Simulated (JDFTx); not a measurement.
System: AlB2(0001) (P6/mmm bulk; lattice of mp-944, not re-optimised at this level), 1x1 cell of 8 atoms in 5 planes (B outermost, slab composition Al2B6), area 7.75 Å² a face, 6.5 Å between the outermost planes in a cell 22.5 Å high; k mesh 8×8×1, Fermi width 0.01 Ha, no spin polarisation. Whether this polymorph is the ambient one wasn't checked.

All numbers are PBE, GBRV ultrasoft potentials, plane waves to 20/100 Ha results from JDFTx (a modified build), not measurements. Vacuum. The outer atoms relax from bulk positions, keeping the cell's symmetry; the lattice is not PBE's own optimum in this code, and that strain can shift the moves by a few hundredths of an ångström. Input:

```
lattice \
  5.6529264080 -2.8264631945 0.0000000000 \
  0.0000000000 4.8955778832 0.0000000000 \
  0.0000000000 0.0000000000 42.5188378041
coords-type Lattice
ion Al 0.0000000000 0.0000000000 -0.0725008890 0
ion Al 0.0000000000 0.0000000000 0.0725008890 0
ion B 0.3333333330 0.6666666670 -0.1450017780 1
ion B 0.6666666670 0.3333333330 -0.1450017780 1
ion B 0.3333333330 0.6666666670 0.0000000000 0
ion B 0.6666666670 0.3333333330 0.0000000000 0
ion B 0.3333333330 0.6666666670 0.1450017780 1
ion B 0.6666666670 0.3333333330 0.1450017780 1
ion-species pseudo/al_pbe_v1.upf
ion-species pseudo/b_pbe_v1.4.upf
elec-cutoff 20 100
elec-ex-corr gga-PBE
coulomb-interaction Slab 001
coulomb-truncation-embed 0 0 0
kpoint-folding 8 8 1
elec-smearing Fermi 0.01
lcao-params 10
elec-n-bands 24
electronic-scf nIterations 100 energyDiffThreshold 1e-07
ionic-minimize nIterations 10 energyDiffThreshold 1e-5 knormThreshold 4e-4
dump-name vac.$VAR
dump End State Ecomponents EigStats BandEigs Forces ElecDensity IonicPositions Fillings Kpoints Dtot
```

Question: How far do the free atoms of the upper face move along the normal, and how much energy is released?

Answer: B (atom 7) -0.13 Å, B (atom 8) -0.13 Å (positive: outward). The free energy falls by 0.123 eV per cell, 127 mJ/m².
